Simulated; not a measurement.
Consider the following.

YbO:
Space group Fm-3m (No. 225); a = b = c = 4.771 Å, α = β = γ = 90.00°

| atom | site | symmetry | x | y | z |
|---|---|---|---|---|---|
| Yb | 4a | m-3m | 0.0000 | 0.0000 | 0.0000 |
| O | 4b | m-3m | 0.5000 | 0.5000 | 0.5000 |
(The calculation used a cell of 2 atoms; values per cell refer to that cell.)

This is the r²SCAN-relaxed structure.

Q: All from DFT-r²SCAN with PAW potentials, unless another level is named. Predict the electronic character.

A: metallic (no gap).

Q: Predict the formation energy from the elements (no fitted shifts).

A: -3.15 eV/atom.

Q: Predict the density of states at the Fermi level.

A: 0.51 states/eV per atom (mean over ±0.08 eV).

Q: Next, the gap with spin–orbit coupling?

A: none (metallic).

The workflow started from an entry of the Crystallography Open Database (COD). Its standing as an ambient phase is unchecked. The cell was relaxed with r²SCAN under the symmetry of its start; whether a distortion lowers the energy is not shown. The workflow began spin-polarised and lost its moments. That is as expected, since divalent Yb has a full 4f shell. The 4f shell is in the valence. No Hubbard U is applied. Real YbO is a narrow-gap semiconductor: semilocal functionals without U tend to place filled 4f levels too high, which can close such a gap. The references are the lowest solids computed at this level, not always the standard phases (solids in place of the gases). Spin–orbit coupling is left out wherever it is not named.

Potentials: the later of the program's two PAW sets.
